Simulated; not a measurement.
## How the vibrations of NaHg₂ change with volume

All numbers below come from an electronic-structure code, DFT LDA, scalar-relativistic, plane waves, PAW. Settings: 420 eV plane-wave cutoff, Γ-centred 12×12×14 mesh, Fermi-Dirac smearing of 0.15 eV. No spin polarisation. Phonons by linear response, acoustic sum rule imposed.

Equilibrium structure at this level:
```
Na Hg
1.0
     4.95600    0.00000    0.00000
    -2.47800    4.29202    0.00000
     0.00000    0.00000    3.09236
Na Hg
1 2
Direct
  0.00000 0.00000 0.00000
  0.33333 0.66667 0.50000
  0.66667 0.33333 0.50000
```

In a metal, frequencies depend on the k mesh and the smearing, soft modes most. Spin–orbit coupling is left out, which can shift energies with elements as heavy as these.

Cells at 0.98 and 1.02 times the equilibrium volume were relaxed in shape and atoms as far as symmetry leaves them free; γ = −d ln ν / d ln V, modes matched by rank.

Question: Give the optical frequencies at Γ (cm⁻¹) at the three volumes and the mode Grüneisen parameters.

Answer:
```json
{"0.98 V": "35", "V": "34", "1.02 V": "34", "γ": "0.49", "degeneracy": "1"}
{"0.98 V": "108", "V": "103", "1.02 V": "99", "γ": "1.94", "degeneracy": "2"}
{"0.98 V": "112", "V": "108", "1.02 V": "104", "γ": "1.72", "degeneracy": "1"}
{"0.98 V": "146", "V": "139", "1.02 V": "133", "γ": "2.26", "degeneracy": "2"}
```

Question: What pressures hold the two strained cells, and what bulk modulus follows?

Answer: 0.90 GPa at 0.98 V and -0.77 GPa at 1.02 V, so B = −dP/d ln V ≈ 42 GPa.

Wall time of the runs, where recorded: LDA fixed-volume relaxation (2 runs, 3 atoms), 48 to 51 s each; LDA cell relaxation (3 atoms), 56 s; LDA phonon run (3 runs), 4.4 to 5 min each. They ran on one thread of Arm Neoverse V1 or Arm Neoverse V2. Launch command: `dft run input.yaml --threads 1 --pin off --max-ram 3072MiB --backend cpu --events-out ev --progress --plain --runs-dir out`. This isn't a like-for-like benchmark. The hosts were shared, and the program was a development build.
